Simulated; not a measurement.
Unnamed-code input:

Unnamed-code input:
```yaml
crystal:
  lattice:
    - [-1.4243290591, 2.365849398, 2.7303017137]
    - [1.4243290591, -2.365849398, 2.7303017137]
    - [1.4243290591, 2.365849398, -2.7303017137]
  atoms:
    - { symbol: Cr, position: [0.0, 0.0, 0.0] }
    - { symbol: B, position: [0.5381629659, 0.3421896413, 0.1959733246] }
    - { symbol: B, position: [0.4618370341, 0.6578103587, 0.8040266754] }
    - { symbol: B, position: [0.1462163167, 0.3421896413, 0.8040266754] }
    - { symbol: B, position: [0.8537836833, 0.6578103587, 0.1959733246] }
kpoints:
  mp_grid: { grid: [17, 17, 17] }
  band_path:
    path:
      - [[0.0, 0.0, 0.0], [0.5, 0.5, -0.5], [0.3180360975, 0.6819639025, -0.3180360975]]  # Γ-X-F_2
      - [[-0.3180360975, 0.3180360975, 0.3180360975], [0.0, 0.0, 0.0], [0.43771238, -0.43771238, 0.43771238]]  # Σ_0-Γ-Y_0
      - [[0.56228762, 0.43771238, -0.43771238], [0.5, 0.5, -0.5]]  # U_0-X
      - [[0.0, 0.0, 0.0], [0.0, 0.5, 0.0], [0.25, 0.25, 0.25], [0.5, 0.0, 0.0], [0.0, 0.0, 0.0], [0.0, 0.0, 0.5], [0.25, 0.25, 0.25]]  # Γ-R-W-S-Γ-T-W
    npoints: 10
hamiltonian:
  xc: r2scan
  pseudopotentials: { kind: paw }
scf:
  n_extra_bands: 10
  convergence: { dr2_threshold: 0.0000000001 }
  occupations: { method: gaussian, width: 0.05 }
checkpoint: { write: metal.run }
output:
  forces: true
  stress: true
  eigenvalues: true
  cutoff_correction: 700 eV
  dos:
    e_range: [-15.0, 12.0]
    de: 0.05
    nscf_kmesh: { grid: [25, 25, 25] }
    projected: { site_lists: { cell: [B, Cr] } }
```

Output (shortened):

```
Pseudopotentials: kind: paw
Pseudopotential: Cr, paw, valence charge 14
Pseudopotential: B, paw, valence charge 3
Functional definition: r2SCAN
Crystal: 5 atoms, lattice volume = 36.802 Å³
Basis set: ecut = 500 eV, 925 PW (Γ), exchange–correlation on 120×120×120 points (64 copies of the dense FFT grid, shifted against one another)
Bands: 23, of which v1, the nominal top of the filled ones, is band 13 counted from 1 (12 counted from 0)
Symmetry: 8 space group operations
Space group: Immm (ITA 71), of the structure as read, at distance tolerance 3.3e-5 Å
k-points: 729 of 4913
PAW frozen core: Cr, regenerated for the run's functional
PAW frozen core: B, regenerated for the run's functional
Initial wavefunctions: pseudopotential atomic-orbital guess
Eigensolver: davidson
Functional: x = r2scan, c = r2scan; τ floored in thin density (d = 2e-4 eV/Å³)
SCF iter   1: F=—  HF=-4010.149117 eV  |F-HF|=—  |Δ(HF+E_count)|=         —  Δρ=1.35e-2  dr2=7.16e-2  dr2_τ=4.64e-1  ethr=1.77e-3  ⟨swp⟩=6.2  Hψ=77841  notcnv=0  defer=144
all-band conjugate gradients solve this SCF's bands
preconditioner: auto → Kerker (q_TF=auto, 2.575 Å⁻¹)
SCF iter   2: F=—  HF=-4010.246376 eV  |F-HF|=—  |Δ(HF+E_count)|=   9.73e-2  Δρ=8.79e-3  dr2=1.54e-2  dr2_τ=1.71e-3  ethr=2.75e-4  ⟨swp⟩=2.0  Hψ=33105  notcnv=0  defer=3345
SCF iter   3: F=—  HF=-4010.245775 eV  |F-HF|=—  |Δ(HF+E_count)|=   6.01e-4  Δρ=6.29e-3  dr2=1.64e-2  dr2_τ=2.65e-4  ethr=5.91e-5  ⟨swp⟩=2.2  Hψ=26027  notcnv=0  defer=3345
SCF iter   4: F=—  HF=-4010.244371 eV  |F-HF|=—  |Δ(HF+E_count)|=   1.40e-3  Δρ=1.60e-3  dr2=8.36e-4  dr2_τ=5.38e-5  ethr=5.91e-5  ⟨swp⟩=1.8  Hψ=15553  notcnv=0  defer=3345
SCF iter   5: F=—  HF=-4010.244365 eV  |F-HF|=—  |Δ(HF+E_count)|=   5.79e-6  Δρ=5.12e-4  dr2=5.84e-5  dr2_τ=1.75e-6  ethr=3.22e-6  ⟨swp⟩=1.5  Hψ=14524  notcnv=0  defer=3345
SCF iter   6: F=—  HF=-4010.244380 eV  |F-HF|=—  |Δ(HF+E_count)|=   1.47e-5  Δρ=1.41e-4  dr2=5.54e-6  dr2_τ=2.30e-7  ethr=2.25e-7  ⟨swp⟩=2.4  Hψ=20590  notcnv=0  defer=3345
SCF iter   7: F=—  HF=-4010.244375 eV  |F-HF|=—  |Δ(HF+E_count)|=   4.90e-6  Δρ=3.96e-5  dr2=6.23e-7  dr2_τ=1.87e-8  ethr=2.13e-8  ⟨swp⟩=2.1  Hψ=19283  notcnv=0  defer=3345
SCF iter   8: F=—  HF=-4010.244373 eV  |F-HF|=—  |Δ(HF+E_count)|=   1.83e-6  Δρ=1.80e-5  dr2=1.38e-7  dr2_τ=4.44e-9  ethr=2.40e-9  ⟨swp⟩=2.1  Hψ=19282  notcnv=0  defer=3345
SCF iter  11: F=-4010.244373 eV  HF=-4010.244373 eV  |F-HF|=4.55e-12  |Δ(HF+E_count)|=  4.09e-11  Δρ=1.89e-7  dr2=1.52e-11  dr2_τ=3.07e-13  ethr=1.00e-12  ⟨swp⟩=9.0  Hψ=70353  notcnv=0
SCF 1 converged in 11 iterations: F = -4010.244373 eV  dr2 = 1.52e-11
NSCF: frozen V_eff on 114 k-points
NSCF: frozen V_eff on 2197 k-points
SCF converged after 11 iterations
Free energy (F): -4010.244373 eV
Harris-Foulkes:  -4010.244373 eV  (|F-HF|=4.55e-12)
Internal energy: -4010.243799 eV  (E = F + TS)
E sigma→0 (E₀):  -4010.244086 eV
Entropy (-TS):   -0.000574 eV (-0.115 meV/atom)
Estimated correction to a cutoff of 700 eV: -0.003732 eV
Fermi energy:    13.865513 eV
--- Per-component energies (eV) ---
  E_band       = -161.959643
  E_kinetic    = 543.384844
  E_local      = -1787.228197  (includes V_loc(G=0)·N_el)
  E_nonlocal   = 123.169683
  E_hartree    = 783.169122
  E_xc         = -265.862208
  E_vxc        = -369.373322  (∫ρ·V_xc dr)
  E_paw        = -1523.010572  (= ΣΔE_a)
  E_vpaw       = -258.930501  (= ΣTr[D̂ρ^β])
  E_aug_tail   = 0.000212  (compensation charges beyond the density's cutoff)
  E_vtau       = 20.679244  (kinetic-family band-sum trace: ∫τ·v_τ [+ j·A + Jᵃ·Aᵃ] dr)
  E_ewald      = -1883.520588
  E_core_change = -0.346096  (= ΣΔE_core)
  E_smearing   = -0.000574  (= −TS)
  E_closure    =  0.000000  (closes the sum)
  Σ components = -4010.244373   (vs F -4010.244373, Δ=0.00e0)
  [band-id]    e_kinetic+e_local+e_nonlocal+2·e_hartree+e_vxc+e_vpaw+e_augmentation_tail+e_vtau = -161.959792   (vs E_band -161.959643, Δ=-1.49e-4)
--- Forces (eV/Å), atoms counted from 1 ---
  atom   1  Cr     0.00000000     0.00000000     0.00000000
  atom   2  B      0.00000000     0.00039376    -0.00313632
  atom   3  B      0.00000000    -0.00039376     0.00313632
  atom   4  B      0.00000000    -0.00039376    -0.00313632
  atom   5  B      0.00000000     0.00039376     0.00313632
  max |Σ_I F_I| component: 2.78e-17 eV/Å
--- Stress (GPa, compression-positive) ---
       -0.016911       0.000000       0.000000
        0.000000       0.009569       0.000000
        0.000000       0.000000       0.007550
  P = ⅓ Tr σ = 0.0001 GPa (0.001 kbar)
  The stress holds the Pulay correction. Without it, at fixed plane waves, as pw.x and ABINIT print it: P = -0.0661 GPa
  The stress includes an estimate of the error left by incomplete SCF convergence (largest component 0.0001 GPa).
--- Band table (eV; the first three rows and the last of 729) ---
  k-point 0: bands = ["-60.5858", "-30.7637", "-30.7471", "-30.7437", "-1.6969", "5.1492", "7.5184", "8.4643", "8.7187", "9.3111", "11.0881", "11.2989", "13.0950", "17.3789", "18.0764", "18.5734", "18.5954", "18.8873", "19.2880", "20.2455", "21.8132", "24.9610", "26.1549"]
  k-point 1: bands = ["-60.5852", "-30.7630", "-30.7504", "-30.7466", "-1.6196", "5.1341", "7.3453", "8.5753", "8.7556", "9.4830", "11.0241", "11.1514", "12.9997", "17.2548", "17.7422", "18.2687", "18.3497", "19.2107", "19.4606", "20.4214", "22.2704", "24.9969", "26.3250"]
  k-point 2: bands = ["-60.5834", "-30.7696", "-30.7609", "-30.7453", "-1.3898", "5.1033", "6.9747", "8.8520", "8.8904", "9.8230", "10.7398", "10.8198", "12.7618", "16.7388", "17.5103", "17.6677", "17.9304", "19.6622", "19.7533", "20.7113", "23.3894", "25.2548", "26.3268"]
  k-point 728: bands = ["-60.5845", "-30.7726", "-30.7621", "-30.7542", "2.2561", "2.3926", "3.6833", "5.2763", "10.6578", "12.0329", "12.2048", "12.8378", "13.7659", "14.3111", "14.6416", "16.6998", "17.3430", "22.9433", "23.9852", "24.5898", "25.3987", "25.7384", "26.4940"]
  band table: 23 of 23 bands, residual norms ≤ 1.0e-3 eV
```

Cost: roughly 2.0 core-minutes on shared cores.

The workflow started from a Materials Project entry (that database holds measured and hypothetical structures alike); the Crystallography Open Database files this formula in space group No. 71, but the cells were not matched. Whether it is the stable phase at ambient conditions was not checked. The r²SCAN relaxation kept the symmetry of its start; its stability against distortions is not shown here. The run is not spin-polarised.

Potentials: the later of the program's two PAW sets.

The unnamed code is a plane-wave DFT program.
